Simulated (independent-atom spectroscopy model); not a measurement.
## Ion backscattering of Sc₃Nb₃B₄Ru₁₀

Material: Sc₃Nb₃B₄Ru₁₀, density 8.798 g/cm³ (from a DFT-relaxed cell). Simulated ion backscattering from a thin film (Rutherford cross sections with L'Ecuyer screening, mean atomic weights, no energy loss or resonances); ideal resolution, and atoms about as light as the ion give no peak.

Input settings:

```yaml
task: "rbs"
elements: ["Sc", "Nb", "B", "Ru"]
counts: [3, 3, 4, 10]
density: 8.798   # g/cm^3
ion: "He"
ion_energy: 2.0   # MeV
scattering_angle: 150   # deg
```

Conditions: 2 MeV ⁴He ions, scattering angle 150°.

```
energy (keV)  assignment  relative intensity  kinematic factor  cross section (b/sr)
         467           B                0.40            0.2334                0.0287
        1433          Sc                 6.8            0.7166                 0.645
        1703          Nb                26.1            0.8514                  2.48
        1725          Ru               100.0            0.8625                  2.85
```

Question: How do the shares of the listed intensity compare with the atomic fractions?

Answer: Ru: 75.0 % of the intensity, 50.0 % of the atoms; Nb: 19.6 % of the intensity, 15.0 % of the atoms; Sc: 5.1 % of the intensity, 15.0 % of the atoms; B: 0.3 % of the intensity, 20.0 % of the atoms. The Rutherford cross section grows roughly as Z².
